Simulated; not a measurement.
Input:

Input:
```yaml
crystal:
  lattice:
    - [10.9868836808, 0.0, 0.0]
    - [0.0, 3.9523882716, 0.0]
    - [0.0, 0.0, 4.1874248468]
  atoms:
    - { symbol: Sn, position: [0.6179622082, 0.25, 0.3901677339] }
    - { symbol: Sn, position: [0.3820377918, 0.75, 0.6098322661] }
    - { symbol: Sn, position: [0.8820377918, 0.75, 0.8901677339] }
    - { symbol: Sn, position: [0.1179622082, 0.25, 0.1098322661] }
    - { symbol: S, position: [0.3538502109, 0.25, 0.0262723644] }
    - { symbol: S, position: [0.6461497891, 0.75, 0.9737276356] }
    - { symbol: S, position: [0.1461497891, 0.75, 0.5262723644] }
    - { symbol: S, position: [0.8538502109, 0.25, 0.4737276356] }
kpoints:
  mp_grid: { grid: [3, 7, 7] }
hamiltonian:
  xc: lda
  pseudopotentials: { paw: { folder: ./paw }, kind: paw }
scf:
  occupations: { method: fixed }
elastic: { mode: relaxed_ion, stencil: two_point, amplitude: 0.005, f_tol: 0.0005 }
```

Output (shortened):

```
Pseudopotential: Sn, paw, valence charge 14
Pseudopotential: S, paw, valence charge 6
Functional definition: SPW92
Crystal: 8 atoms, lattice volume = 181.837 Å³
Basis set: ecut = 420 eV, 3553 PW (Γ)
Bands: 48, of which v1, the nominal top of the filled ones, is band 40 counted from 1 (39 counted from 0)
Symmetry: 8 space group operations
Space group: Pnma (ITA 62), of the structure as read, at distance tolerance 5.7e-5 Å
k-points: 32 of 147
SCF 1 converged in 13 iterations: F = -27000.354040 eV  dr2 = 6.58e-15
relax step   1: F+E_penalty+E_count = -27000.35403989 eV  Δ(F+E_penalty+E_count) = +0.000e0 eV  max|allowed force component| = 7.380e-4 eV/Å  Δτ_max = 0.0000 Å  (13 SCF iters, accepted)
Crystal: 8 atoms, lattice volume = 181.837 Å³
SCF 2 converged in 10 iterations: F = -27000.354040 eV  dr2 = 1.28e-14
relax step   2: F+E_penalty+E_count = -27000.35403975 eV  Δ(F+E_penalty+E_count) = +1.438e-7 eV  max|allowed force component| = 4.546e-4 eV/Å  Δτ_max = 0.0005 Å  (10 SCF iters, rejected (line search))
Crystal: 8 atoms, lattice volume = 181.837 Å³
SCF 3 converged in 7 iterations: F = -27000.354040 eV  dr2 = 5.62e-14
relax step   3: F+E_penalty+E_count = -27000.35404020 eV  Δ(F+E_penalty+E_count) = -3.077e-7 eV  max|allowed force component| = 2.859e-4 eV/Å  Δτ_max = 0.0001 Å  (7 SCF iters, accepted)
Crystal: 8 atoms, lattice volume = 181.837 Å³
SCF 4 converged in 10 iterations: F = -27000.354040 eV  dr2 = 2.07e-17
Crystal: 8 atoms, lattice volume = 180.927 Å³
Basis set: ecut = 420 eV, 3533 PW (Γ)
SCF 5 converged in 11 iterations: F = -27000.351921 eV  dr2 = 1.55e-14
relax step   1: F+E_penalty+E_count = -27000.35192087 eV  Δ(F+E_penalty+E_count) = +0.000e0 eV  max|allowed force component| = 4.616e-2 eV/Å  Δτ_max = 0.0000 Å  (11 SCF iters, accepted)
Crystal: 8 atoms, lattice volume = 180.927 Å³
SCF 6 converged in 10 iterations: F = -27000.352693 eV  dr2 = 7.84e-15
relax step   2: F+E_penalty+E_count = -27000.35269302 eV  Δ(F+E_penalty+E_count) = -7.721e-4 eV  max|allowed force component| = 4.893e-3 eV/Å  Δτ_max = 0.0105 Å  (10 SCF iters, accepted)
Crystal: 8 atoms, lattice volume = 180.927 Å³
SCF 7 converged in 9 iterations: F = -27000.352875 eV  dr2 = 3.06e-14
relax step   3: F+E_penalty+E_count = -27000.35287529 eV  Δ(F+E_penalty+E_count) = -1.823e-4 eV  max|allowed force component| = 4.694e-3 eV/Å  Δτ_max = 0.0080 Å  (9 SCF iters, accepted)
Crystal: 8 atoms, lattice volume = 180.927 Å³
SCF 8 converged in 8 iterations: F = -27000.352887 eV  dr2 = 2.27e-14
relax step   4: F+E_penalty+E_count = -27000.35288720 eV  Δ(F+E_penalty+E_count) = -1.191e-5 eV  max|allowed force component| = 2.323e-3 eV/Å  Δτ_max = 0.0012 Å  (8 SCF iters, accepted)
Crystal: 8 atoms, lattice volume = 180.927 Å³
SCF 9 converged in 8 iterations: F = -27000.352898 eV  dr2 = 2.57e-14
relax step   5: F+E_penalty+E_count = -27000.35289837 eV  Δ(F+E_penalty+E_count) = -1.118e-5 eV  max|allowed force component| = 1.507e-3 eV/Å  Δτ_max = 0.0020 Å  (8 SCF iters, accepted)
Crystal: 8 atoms, lattice volume = 180.927 Å³
SCF 10 converged in 7 iterations: F = -27000.352900 eV  dr2 = 3.71e-14
relax step   6: F+E_penalty+E_count = -27000.35289992 eV  Δ(F+E_penalty+E_count) = -1.541e-6 eV  max|allowed force component| = 2.657e-5 eV/Å  Δτ_max = 0.0003 Å  (7 SCF iters, accepted)
Crystal: 8 atoms, lattice volume = 180.927 Å³
[...]
SCF 56 converged in 8 iterations: F = -27000.353647 eV  dr2 = 7.05e-15
relax step   2: F+E_penalty+E_count = -27000.35364690 eV  Δ(F+E_penalty+E_count) = -2.754e-5 eV  max|allowed force component| = 1.951e-3 eV/Å  Δτ_max = 0.0013 Å  (8 SCF iters, accepted)
Crystal: 8 atoms, lattice volume = 181.835 Å³
SCF 57 converged in 7 iterations: F = -27000.353652 eV  dr2 = 8.10e-14
relax step   3: F+E_penalty+E_count = -27000.35365228 eV  Δ(F+E_penalty+E_count) = -5.381e-6 eV  max|allowed force component| = 9.449e-4 eV/Å  Δτ_max = 0.0008 Å  (7 SCF iters, accepted)
Crystal: 8 atoms, lattice volume = 181.835 Å³
SCF 58 converged in 7 iterations: F = -27000.353653 eV  dr2 = 1.29e-14
relax step   4: F+E_penalty+E_count = -27000.35365277 eV  Δ(F+E_penalty+E_count) = -4.875e-7 eV  max|allowed force component| = 4.174e-4 eV/Å  Δτ_max = 0.0005 Å  (7 SCF iters, accepted)
Crystal: 8 atoms, lattice volume = 181.835 Å³
SCF 59 converged in 2 iterations: F = -27000.353653 eV  dr2 = 3.51e-15
Crystal: 8 atoms, lattice volume = 181.835 Å³
SCF 60 converged in 10 iterations: F = -27000.353619 eV  dr2 = 1.03e-14
relax step   1: F+E_penalty+E_count = -27000.35361936 eV  Δ(F+E_penalty+E_count) = +0.000e0 eV  max|allowed force component| = 5.427e-3 eV/Å  Δτ_max = 0.0000 Å  (10 SCF iters, accepted)
Crystal: 8 atoms, lattice volume = 181.835 Å³
SCF 61 converged in 8 iterations: F = -27000.353653 eV  dr2 = 1.03e-14
relax step   2: F+E_penalty+E_count = -27000.35365276 eV  Δ(F+E_penalty+E_count) = -3.340e-5 eV  max|allowed force component| = 2.159e-4 eV/Å  Δτ_max = 0.0022 Å  (8 SCF iters, accepted)
Crystal: 8 atoms, lattice volume = 181.835 Å³
SCF 62 converged in 2 iterations: F = -27000.353653 eV  dr2 = 2.97e-15
SCF converged after 10 iterations
Stability not checked: this state was not tested for a lower state beside it, because too few of the mixer's solves of this state at the end of the SCF gave a …
Free energy (F): -27000.354040 eV
Harris-Foulkes:  -27000.354040 eV  (|F-HF|=7.28e-12)
Internal energy: -27000.354040 eV  (E = F + TS)
E sigma→0 (E₀):  -27000.354040 eV
Fermi energy:    9.043359 eV
--- Per-component energies (eV) ---
  E_band       = -358.503573
  E_kinetic    = 1097.324369
  E_local      = -4753.584191  (includes V_loc(G=0)·N_el)
  E_nonlocal   = 741.939469
  E_hartree    = 2274.632000
  E_xc         = -855.112211
  E_vxc        = -658.734759  (∫ρ·V_xc dr)
  E_paw        = -19203.990491  (= ΣΔE_a)
  E_vpaw       = -1334.713563  (= ΣTr[D̂ρ^β])
  E_aug_tail   = 0.001103  (compensation charges beyond the density's cutoff)
  E_ewald      = -6303.876442
  E_core_change = 2.312354  (= ΣΔE_core)
  E_smearing   =  0.000000  (= −TS)
  E_closure    =  0.000000  (closes the sum)
  Σ components = -27000.354040   (vs F -27000.354040, Δ=0.00e0)
--- Forces (eV/Å), atoms counted from 1 ---
  atom   1  Sn    -0.00028587     0.00000000    -0.00014678
  atom   2  Sn     0.00028587     0.00000000     0.00014678
  atom   3  Sn     0.00028587     0.00000000    -0.00014678
  atom   4  Sn    -0.00028587     0.00000000     0.00014678
  atom   5  S      0.00004123     0.00000000    -0.00016884
  atom   6  S     -0.00004123     0.00000000     0.00016884
  atom   7  S     -0.00004123     0.00000000    -0.00016884
  atom   8  S      0.00004123     0.00000000     0.00016884
  max |Σ_I F_I| component: 0.00e0 eV/Å
--- Stress (GPa, compression-positive) ---
       -0.000943       0.000000       0.000000
        0.000000       0.006171       0.000000
        0.000000       0.000000      -0.000776
  P = ⅓ Tr σ = 0.0015 GPa (0.015 kbar)
--- Band table (eV; the first three rows and the last of 32) ---
  k-point 0: bands = ["-12.3403", "-12.3106", "-12.3067", "-12.2961", "-12.2956", "-12.2948", "-12.2926", "-12.2870", "-12.2863", "-12.2827", "-12.2769", "-12.2764", "-12.2665", "-12.2642", "-12.2389", "-12.2337", "-12.2222", "-12.2188", "-12.2098", …
  k-point 1: bands = ["-12.3378", "-12.3111", "-12.3054", "-12.2968", "-12.2951", "-12.2945", "-12.2915", "-12.2879", "-12.2873", "-12.2787", "-12.2778", "-12.2766", "-12.2659", "-12.2629", "-12.2398", "-12.2321", "-12.2239", "-12.2197", "-12.2089", …
  k-point 2: bands = ["-12.3316", "-12.3129", "-12.3026", "-12.3001", "-12.2999", "-12.2934", "-12.2899", "-12.2881", "-12.2827", "-12.2806", "-12.2769", "-12.2700", "-12.2669", "-12.2587", "-12.2397", "-12.2288", "-12.2277", "-12.2217", "-12.2064", …
  k-point 31: bands = ["-12.3359", "-12.3350", "-12.3274", "-12.3267", "-12.2942", "-12.2934", "-12.2851", "-12.2847", "-12.2743", "-12.2733", "-12.2676", "-12.2674", "-12.2419", "-12.2414", "-12.2360", "-12.2357", "-12.2167", "-12.2160", "-12.2068", …
--- Elastic constants: 6 strain directions × 2 members + reference (group order 8) ---
  dense FFT box of the reference and of every strained cell: 75×27×30
  strains applied: 11, 22, 33, 23, 13, 12; error gains …
  reference relaxed by the batch: 3 steps …
  largest displacement 1.5e-4 Å; the constants are those of the deck's cell at these positions:
  atoms:
    - { symbol: Sn, position: [0.6179698615473957, 0.24999999999999997, 0.3901617304645066] }
    - { symbol: Sn, position: [0.3820301384526043, 0.7499999999999999, 0.6098382695354931] }
    - { symbol: Sn, position: [0.8820301384526041, 0.7499999999999999, 0.8901617304645065] }
    - { symbol: Sn, position: [0.11796986154739578, 0.24999999999999997, 0.10983826953549332] }
    - { symbol: S, position: [0.3538607897526161, 0.24999999999999997, 0.026249725811173043] }
    - { symbol: S, position: [0.646139210247384, 0.7499999999999999, 0.9737502741888268] }
    - { symbol: S, position: [0.14613921024738397, 0.7499999999999999, 0.526249725811173] }
    - { symbol: S, position: [0.853860789752616, 0.24999999999999997, 0.4737502741888268] }
  C = ∂σ_k/∂η_j (tension-positive GPa; Voigt order 11 22 33 23 13 12):
        79.371     23.466     28.028      0.000      0.000      0.000
        23.481     97.475     42.357      0.000      0.000      0.000
        28.035     42.349     52.052      0.000      0.000      0.000
         0.000      0.000      0.000     49.573      0.000      0.000
         0.000      0.000      0.000      0.000     26.802      0.000
         0.000      0.000      0.000      0.000      0.000     27.543
  reference stress σ⁰ (GPa):      0.001     -0.006      0.001      0.000      0.000      0.000
  moduli (Voigt/Reuss/Hill, GPa): K = 46.29/43.39/44.84   G = 29.79/23.87/26.83   E = 67.10   ν = 0.251
  mechanically stable: yes (min eigenvalue of sym C = 23.43 GPa)
  strain η (Voigt 11):  stress-route row diagonal C_11 = 79.37 GPa, energy-path curvature d²(F+E_count+ΔE)/dδ²/Ω₀ = 79.36 GPa
         δ    σ_11 (GPa)             F (eV)   n_scf  n_hpsi   n_pw
    -5.000e-3      -0.4085      -27000.3528999       2   12912   3554   relax 6 steps, max|allowed force component| 2.66e-5 eV/Å
     5.000e-3       0.3852      -27000.3529282       2   12828   3594   relax 3 steps, max|allowed force component| 1.36e-4 eV/Å
  strain η (Voigt 22):  stress-route row diagonal C_22 = 97.48 GPa, energy-path curvature d²(F+E_count+ΔE)/dδ²/Ω₀ = 97.46 GPa
         δ    σ_22 (GPa)             F (eV)   n_scf  n_hpsi   n_pw
    -5.000e-3      -0.5009      -27000.3526114       2   13006   3556   relax 4 steps, max|allowed force component| 4.96e-4 eV/Å
     5.000e-3       0.4739      -27000.3527144       2   12989   3604   relax 4 steps, max|allowed force component| 1.43e-4 eV/Å
  strain η (Voigt 33):  stress-route row diagonal C_33 = 52.05 GPa, energy-path curvature d²(F+E_count+ΔE)/dδ²/Ω₀ = 52.02 GPa
         δ    σ_33 (GPa)             F (eV)   n_scf  n_hpsi   n_pw
    -5.000e-3      -0.2676      -27000.3532920       2   12981   3562   relax 5 steps, max|allowed force component| 2.29e-4 eV/Å
     5.000e-3       0.2529      -27000.3533227       2   12987   3592   relax 3 steps, max|allowed force component| 4.87e-5 eV/Å
  strain η (Voigt 23):  stress-route row diagonal C_44 = 49.57 GPa, energy-path curvature d²(F+E_count+ΔE)/dδ²/Ω₀ = 49.58 GPa
         δ    σ_23 (GPa)             F (eV)   n_scf  n_hpsi   n_pw
    -5.000e-3      -0.2479      -27000.3533375       2   20380   3574   relax 4 steps, max|allowed force component| 2.13e-4 eV/Å
     5.000e-3       0.2479      -27000.3533373       2   20283   3574   relax 3 steps, max|allowed force component| 3.18e-4 eV/Å
  strain η (Voigt 13):  stress-route row diagonal C_55 = 26.80 GPa, energy-path curvature d²(F+E_count+ΔE)/dδ²/Ω₀ = 26.80 GPa
         δ    σ_13 (GPa)             F (eV)   n_scf  n_hpsi   n_pw
    -5.000e-3      -0.1340      -27000.3536582       2   17901   3571   relax 5 steps, max|allowed force component| 4.38e-4 eV/Å
     5.000e-3       0.1340      -27000.3536581       2   17859   3571   relax 3 steps, max|allowed force component| 4.88e-4 eV/Å
  strain η (Voigt 12):  stress-route row diagonal C_66 = 27.54 GPa, energy-path curvature d²(F+E_count+ΔE)/dδ²/Ω₀ = 27.55 GPa
         δ    σ_12 (GPa)             F (eV)   n_scf  n_hpsi   n_pw
    -5.000e-3      -0.1377      -27000.3536528       2   17867   3576   relax 4 steps, max|allowed force component| 4.17e-4 eV/Å
     5.000e-3       0.1377      -27000.3536528       2   17734   3576   relax 2 steps, max|allowed force component| 2.16e-4 eV/Å
```

Cost: very roughly 6 core-minutes on shared cores.

The LDA relaxation kept the symmetry of its start. A crystal of weakly bound layers computed without a dispersion correction: the cell and the soft elastic constants depend strongly on that. Scalar-relativistic: spin–orbit coupling is off unless named, which matters more the heavier the elements.

Potentials: the earlier of the program's two PAW sets. The files were generated under PBE; for other functionals the program regenerates the frozen cores, and for LDA and PBEsol the local potential too.

The program is a plane-wave DFT code.
